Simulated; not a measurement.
GaSe:
```
GaSe
1.0
    1.85732     1.07232     7.81687
   -1.85732     1.07232     7.81687
    0.00000    -2.14465     7.81687
Ga Se
2 2
Direct
  0.05144   0.05144   0.05144
  0.94893   0.94893   0.94893
  0.76755   0.76755   0.76755
  0.56606   0.56606   0.56606
```

Relaxed with LDA.

### Question
Give charges and volumes of the independent atoms from Bader basins, with the unnamed program at the LDA level (PAW).

### Answer


```tsv
atom	Bader charge (e)	Bader volume (Å³)
Ga1	+0.62	17.3
Ga2	+0.62	17.3
Se3	-0.62	29.4
Se4	-0.62	29.5
```

Space group R3m. The workflow started from a Materials Project entry (that database holds measured and hypothetical structures alike); the Crystallography Open Database copy checked does not list it. It is not the phase usual at ambient conditions (which is hexagonal). The cell was relaxed with LDA under the symmetry of its start; whether a distortion lowers the energy is not shown. A crystal of weakly bound layers computed without a dispersion correction: the cell and the soft elastic constants depend strongly on that.

Potentials: the later of the program's two PAW sets.
